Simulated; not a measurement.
Consider the following.

Mg2ZnO3:
```
Mg2ZnO3
1.0
    2.99121     0.00000     0.00000
   -1.49560     2.59046     0.00000
    0.00000     0.00000     7.30607
Mg Zn O
2 1 3
Direct
  0.33333   0.66667   0.66592
  0.66667   0.33333   0.33408
  0.00000   0.00000   0.00000
  0.33333   0.66667   0.17174
  0.66667   0.33333   0.82826
  0.00000   0.00000   0.50000
```

This is the r²SCAN-relaxed structure.

Q: All from r²SCAN (plane waves, PAW), unless another level is named. Predict the static dielectric constant ε0 (ions relaxed, cell fixed).

A: 14.2 (xx = yy), 12.3 (zz).

Q: Give the Born charges (a third of the trace).

A: Mg +2.07, Zn +2.19, O -2.12 to -2.07 e.

Space group P-3m1. The first step of the workflow began from a Materials Project structure, measured or hypothetical; the Crystallography Open Database copy checked does not list it. With Mg and Zn taken as one species the cell has the higher symmetry Fm-3m, so it may be an ordered model of a mixed-site phase. Its standing as an ambient phase is unchecked. The cell was relaxed with r²SCAN under the symmetry of its start; of distortions, only those at the zone centre were tested.

Potentials: the later of the program's two PAW sets.
